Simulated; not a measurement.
A starting guess for Zr:

```
CELL_PARAMETERS angstrom
      3.23000     0.00000     0.00000
     -1.61500     2.79726     0.00000
      0.00000     0.00000     5.14539
ATOMIC_POSITIONS crystal
  Zr 0.33333 0.66667 0.75000
  Zr 0.66667 0.33333 0.25000
```

Problem. What pressure does LDA (plane waves, PAW) find here?

Solution. -5.9 GPa.

Problem. Cell and atoms are relaxed under the start's symmetry. What changes?

Solution. The volume shrinks by 6.2 % and the energy changes by -28 meV/atom; space group P6_3/mmc. Structure at the end of this first relaxation, on a 12 × 12 × 7 k-mesh:
```
CELL_PARAMETERS angstrom
      3.14588     0.00000     0.00000
     -1.57294     2.72441     0.00000
      0.00000     0.00000     5.08835
ATOMIC_POSITIONS crystal
  Zr 0.33333 0.66667 0.75000
  Zr 0.66667 0.33333 0.25000
```

Symmetry was held in the LDA relaxation. The run is not spin-polarised.

Potentials: the earlier of the program's two PAW sets. The files were generated under PBE; for other functionals the program regenerates the frozen cores, and for LDA and PBEsol the local potential too.
